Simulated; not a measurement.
Relaxed Al$_{2}$O$_{3}$ (space group Cmc2_1):

```xyz
10
Lattice="4.8174 -2.7339 0.0000 4.8174 2.7339 0.0000 0.0000 0.0000 4.8892" Properties=species:S:1:pos:R:3 pbc="T T T"
Al     8.0191    -0.8817     2.1076
Al     1.6156     0.8817     4.5522
Al     1.6156    -0.8817     2.1076
Al     8.0191     0.8817     4.5522
O      4.8174    -1.5349     4.8514
O      4.8174     1.5349     2.4068
O      7.5047    -0.6541     0.4237
O      2.1300     0.6541     2.8683
O      2.1300    -0.6541     0.4237
O      7.5047     0.6541     2.8683
```

A phonon eigenvector at Γ is frozen into this cell: atom i moves by Q times the vector below, so Q is the largest atomic displacement, in Å. The cell is held.

| atom | x | y | z |
|---|---|---|---|
| Al1 | -0.815 | 0.137 | -0.563 |
| Al2 | -0.815 | 0.137 | 0.563 |
| Al3 | 0.815 | 0.137 | -0.563 |
| Al4 | 0.815 | 0.137 | 0.563 |
| O5 | 0.000 | -0.536 | -0.747 |
| O6 | 0.000 | -0.536 | 0.747 |
| O7 | -0.009 | 0.036 | -0.951 |
| O8 | -0.009 | 0.036 | 0.951 |
| O9 | 0.009 | 0.036 | -0.951 |
| O10 | 0.009 | 0.036 | 0.951 |

The numbers are results of LDA (plane waves to 420 eV, PAW, scalar-relativistic), not measurements. k mesh 7×7×7 (Γ-centred), Fermi-Dirac smearing 0.05 eV. Energies are smeared free energies. Al2O3 was relaxed with its symmetry unable to fall. This structure of Al2O3 comes from the Materials Project and wasn't matched to a measured cell, so whether it has been observed is unchecked; the measured ambient cells at hand have space group No. 167. ΔE is measured from the undisplaced structure.

```csv
Q (Å),ΔE (meV/cell)
-0.180,4236
-0.120,1887
-0.060,472
0.000,0
0.060,472
0.120,1887
0.180,4236
```

Q: Which DFPT wavenumber at Γ belongs to this mode?
A. 703 cm⁻¹
B. 153 cm⁻¹
C. 354 cm⁻¹
D. 608 cm⁻¹

A: D, 608 cm⁻¹. The curvature of the scan gives 608 cm⁻¹

(For displaced atoms, the force is minus the slope of the energy, and its curvature is a force constant, which sets phonon frequencies.)
